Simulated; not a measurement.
A run. Input:

Input:
```yaml
crystal:
  lattice:
    - [-1.5090901425, 1.5090901425, 1.5090901425]
    - [1.5090901425, -1.5090901425, 1.5090901425]
    - [1.5090901425, 1.5090901425, -1.5090901425]
  atoms:
    - { symbol: Ru, position: [0.0, 0.0, 0.0] }
kpoints:
  mp_grid: { grid: [19, 19, 19] }
  band_path:
    path:
      - [[0.0, 0.0, 0.0], [0.5, -0.5, 0.5], [0.0, 0.0, 0.5], [0.0, 0.0, 0.0], [0.25, 0.25, 0.25], [0.5, -0.5, 0.5]]  # Γ-H-N-Γ-P-H
      - [[0.25, 0.25, 0.25], [0.0, 0.0, 0.5]]  # P-N
    npoints: 18
basis: { xc_grid: 2 }
hamiltonian:
  xc: pbesol
  pseudopotentials: { kind: paw }
scf:
  n_extra_bands: 8
  convergence: { dr2_threshold: 0.0000000001 }
  occupations: { method: gaussian, width: 0.1 }
checkpoint: { write: metal.run }
output:
  forces: true
  stress: true
  eigenvalues: true
  cutoff_correction: 700 eV
  dos:
    e_range: [-15.0, 12.0]
    de: 0.05
    nscf_kmesh: { grid: [29, 29, 29] }
    projected: { site_lists: { cell: [Ru] } }
```

Output (shortened):

```
Pseudopotential: Ru, paw, valence charge 16
Functional definition: PBEsol
Crystal: 1 atoms, lattice volume = 13.747 Å³
Basis set: ecut = 420 eV, 249 PW (Γ), exchange–correlation on 36×36×36 points (8 copies of the dense FFT grid, shifted against one another)
Bands: 16, of which v1, the nominal top of the filled ones, is band 8 counted from 1 (7 counted from 0)
Symmetry: 48 space group operations
Space group: Im-3m (ITA 229), of the structure as read, at distance tolerance 2.4e-5 Å
k-points: 220 of 6859
SCF iter   1: F=—  HF=-5815.847471 eV  |F-HF|=—  |Δ(HF+E_count)|=         —  Δρ=7.82e-3  dr2=6.60e-3  ethr=1.77e-3  ⟨swp⟩=5.7  Hψ=18232  notcnv=0  defer=12
preconditioner: auto → none
SCF iter   2: F=—  HF=-5815.844260 eV  |F-HF|=—  |Δ(HF+E_count)|=   3.21e-3  Δρ=2.07e-3  dr2=1.10e-4  ethr=4.12e-5  ⟨swp⟩=2.4  Hψ=6999  notcnv=0  defer=104
SCF iter   3: F=—  HF=-5815.844311 eV  |F-HF|=—  |Δ(HF+E_count)|=   5.06e-5  Δρ=9.96e-4  dr2=2.59e-5  ethr=6.88e-7  ⟨swp⟩=1.8  Hψ=4285  notcnv=0  defer=104
SCF iter   4: F=—  HF=-5815.844330 eV  |F-HF|=—  |Δ(HF+E_count)|=   1.87e-5  Δρ=6.48e-5  dr2=4.18e-7  ethr=1.62e-7  ⟨swp⟩=2.0  Hψ=4738  notcnv=0  defer=104
SCF iter   5: F=—  HF=-5815.844328 eV  |F-HF|=—  |Δ(HF+E_count)|=   1.43e-6  Δρ=3.65e-5  dr2=1.77e-7  ethr=2.61e-9  ⟨swp⟩=2.2  Hψ=4195  notcnv=0  defer=104
SCF iter   6: F=—  HF=-5815.844328 eV  |F-HF|=—  |Δ(HF+E_count)|=   4.98e-8  Δρ=1.31e-5  dr2=2.27e-8  ethr=1.11e-9  ⟨swp⟩=1.6  Hψ=3462  notcnv=0  defer=104
SCF iter   7: F=—  HF=-5815.844328 eV  |F-HF|=—  |Δ(HF+E_count)|=   7.19e-9  Δρ=2.11e-6  dr2=5.87e-10  ethr=1.42e-10  ⟨swp⟩=2.3  Hψ=3990  notcnv=0  defer=104
SCF iter   8: F=-5815.844328 eV  HF=-5815.844328 eV  |F-HF|=1.82e-12  |Δ(HF+E_count)|=  1.82e-10  Δρ=1.29e-7  dr2=1.71e-12  ethr=1.00e-12  ⟨swp⟩=7.4  Hψ=14203  notcnv=0
SCF 1 converged in 8 iterations: F = -5815.844328 eV  dr2 = 1.71e-12
NSCF: frozen V_eff on 110 k-points
NSCF: frozen V_eff on 680 k-points
SCF converged after 8 iterations
Free energy (F): -5815.844328 eV
Harris-Foulkes:  -5815.844328 eV  (|F-HF|=1.82e-12)
Internal energy: -5815.834433 eV  (E = F + TS)
E sigma→0 (E₀):  -5815.839381 eV
Entropy (-TS):   -0.009895 eV (-9.895 meV/atom)
Estimated correction to a cutoff of 700 eV: -0.001870 eV
Fermi energy:    23.196942 eV
--- Per-component energies (eV) ---
  E_band       = -58.232407
  E_kinetic    = 514.404118
  E_local      = -1272.510299  (includes V_loc(G=0)·N_el)
  E_nonlocal   = 345.811760
  E_hartree    = 407.652649
  E_xc         = -189.251028
  E_vxc        = -238.384152  (∫ρ·V_xc dr)
  E_paw        = -3399.772823  (= ΣΔE_a)
  E_vpaw       = -222.858972  (= ΣTr[D̂ρ^β])
  E_aug_tail   = -0.000211  (compensation charges beyond the density's cutoff)
  E_ewald      = -2222.421896
  E_core_change = 0.253296  (= ΣΔE_core)
  E_smearing   = -0.009895  (= −TS)
  E_closure    =  0.000000  (closes the sum)
  Σ components = -5815.844328   (vs F -5815.844328, Δ=0.00e0)
  [band-id]    e_kinetic+e_local+e_nonlocal+2·e_hartree+e_vxc+e_vpaw+e_augmentation_tail = -58.232457   (vs E_band -58.232407, Δ=-5.07e-5)
--- Forces (eV/Å), atoms counted from 1 ---
  atom   1  Ru     0.00000000     0.00000000     0.00000000
  max |Σ_I F_I| component: 0.0 eV/Å
--- Stress (GPa, compression-positive) ---
       -0.000870       0.000000       0.000000
        0.000000      -0.000870       0.000000
        0.000000       0.000000      -0.000870
  P = ⅓ Tr σ = -0.0009 GPa (-0.009 kbar)
--- Band table (eV; the first three rows and the last of 220) ---
  k-point 0: bands = ["-49.8964", "-19.3058", "-19.3058", "-19.3058", "15.0375", "20.3045", "20.3045", "20.3045", "23.0859", "23.0859", "40.0440", "40.0440", "40.0440", "51.3557", "51.3557", "54.5460"]
  k-point 1: bands = ["-49.8914", "-19.3356", "-19.3153", "-19.3059", "15.1616", "20.2461", "20.3009", "20.4121", "23.0069", "23.0893", "40.1154", "40.1919", "40.2354", "50.2462", "51.0135", "54.2821"]
  k-point 2: bands = ["-49.8769", "-19.4212", "-19.3429", "-19.3062", "15.5186", "20.0813", "20.2817", "20.7304", "22.8195", "23.1017", "40.2704", "40.5320", "40.7934", "48.6386", "50.1229", "53.3433"]
  k-point 219: bands = ["-49.5748", "-20.0440", "-20.0388", "-20.0388", "16.7746", "16.7928", "24.9380", "24.9380", "25.0220", "32.2888", "32.7106", "32.7106", "43.1898", "43.2549", "43.7267", "48.8232"]
```

Cost: very roughly 12 core-seconds on shared cores.

The start of the workflow was typed in or built on a structure type; neither database checked (COD, Materials Project) lists it. It is not the phase usual at ambient conditions (space group No. 194). The cell was relaxed with PBEsol under the symmetry of its start. At this level the phase is mechanically unstable. The run is not spin-polarised. Spin–orbit coupling is left out wherever it is not named.

Potentials: the later of the program's two PAW sets.

The program is a plane-wave DFT code.
